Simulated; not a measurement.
What does the program print for the nuclei with this input?

The cell is a computed structure from the Materials Project (it need not be an observed phase), atoms as given.

```yaml
crystal:
  lattice:
    - [3.9085744827, 2.2566165297, 6.2480687011]
    - [-3.9085744827, 2.2566165297, 6.2480687011]
    - [0.0, -4.5132330594, 6.2480687011]
  atoms:
    - { symbol: "Y", position: [0.0, 0.5, 0.5] }
    - { symbol: "Y", position: [0.5, 0.5, 0.0] }
    - { symbol: "Y", position: [0.5, 0.0, 0.5] }
    - { symbol: Mg, position: [0.875415, 0.875415, 0.875415] }
    - { symbol: Mg, position: [0.124585, 0.124585, 0.124585] }
    - { symbol: Ti, position: [0.5, 0.5, 0.5], spin: 1.0 }
    - { symbol: S, position: [0.26795, 0.7332025, 0.7332025] }
    - { symbol: S, position: [0.2667975, 0.2667975, 0.73205] }
    - { symbol: S, position: [0.2543, 0.2543, 0.2543] }
    - { symbol: S, position: [0.2667975, 0.73205, 0.2667975] }
    - { symbol: S, position: [0.7457, 0.7457, 0.7457] }
    - { symbol: S, position: [0.7332025, 0.26795, 0.7332025] }
    - { symbol: S, position: [0.73205, 0.2667975, 0.2667975] }
    - { symbol: S, position: [0.7332025, 0.7332025, 0.26795] }
magnetization:
  spin_polarized: true
kpoints:
  mp_grid: { grid: [5, 5, 5] }
scf:
  occupations: { method: fermi_dirac, width: 0.05 }
hamiltonian:
  xc: r2scan
  pseudopotentials: { kind: paw }
output:
  forces: true
  stress: true
  populations: true
  efg:
    quadrupole_moments_barn: { Mg: 0.1994, Ti: 0.247, S: -0.0694 }
    contact_densities: true
```

```sh
dft run input.yaml --threads 1 --pin off --max-ram 3072MiB --backend cpu --events-out ev --progress --plain --runs-dir out
```

Of the output, the block on the nuclei alone is shown; the set-up, the SCF iterations, energies, forces and stress are cut. One atom of each set with nearly equal values is shown.

```
--- PAW observables at the nuclei: V_zz in 10²¹ V/m², potentials from the cell's mean, atoms counted from 1 ---
  atom   1  Y  V_zz =    +1.881757   η = 0.7620   by run symmetry: allowed
            electrostatic potential = -5710.730072 V   contact ρ = 443559.798757 e/Å³   contact ρ_s (e/Å³): all electrons +0.126431, valence +0.124481
  atom   4  Mg V_zz =    +0.178070   η = 0.0000   by run symmetry: allowed   C_q = +0.8586 MHz
            electrostatic potential = -1101.455033 V   contact ρ = 7782.795255 e/Å³   contact ρ_s (e/Å³): all electrons +0.179189, valence +0.174378
  atom   6  Ti V_zz =    -6.537108   η = 0.0000   by run symmetry: allowed   C_q = -39.0424 MHz
            electrostatic potential = -2523.199477 V   contact ρ = 56717.975610 e/Å³   contact ρ_s (e/Å³): all electrons -0.473322, valence +1.717772
  atom   7  S  V_zz =    +3.693362   η = 0.3895   by run symmetry: allowed   C_q = -6.1978 MHz
            electrostatic potential = -1632.732939 V   contact ρ = 19734.748351 e/Å³   contact ρ_s (e/Å³): all electrons -0.059075, valence -0.054099
  atom   9  S  V_zz =    +2.291520   η = 0.0000   by run symmetry: allowed   C_q = -3.8454 MHz
            electrostatic potential = -1632.937900 V   contact ρ = 19734.225064 e/Å³   contact ρ_s (e/Å³): all electrons +0.021630, valence +0.021284
```

Hardware: 1 thread of Arm Neoverse V1 (aarch64; 8 cores open to the job, memory cap 3.0 GiB, no GPU), a shared host with a load of 0.9 a core. Wall time 5.5 min, CPU time 5.5 min, peak memory 2 GiB.

The program didn't check the stability of this electronic state in full, so a lower one may lie near. Without spin–orbit coupling (the program notes it for Y) the gradients can shift by some per cent, and by up to a factor of two, as the program warns. With a gap of 0.5 eV on this mesh, small gradients can still move by 0.1 × 10²¹ V/m² or more as the k-mesh gets denser. All moments are parallel here, as the start or the cell imposes; many such compounds order antiparallel, where fields and spin densities carried over to other atoms largely cancel. The magnetic order is the one that the run reached from its start moments, not necessarily the measured one.
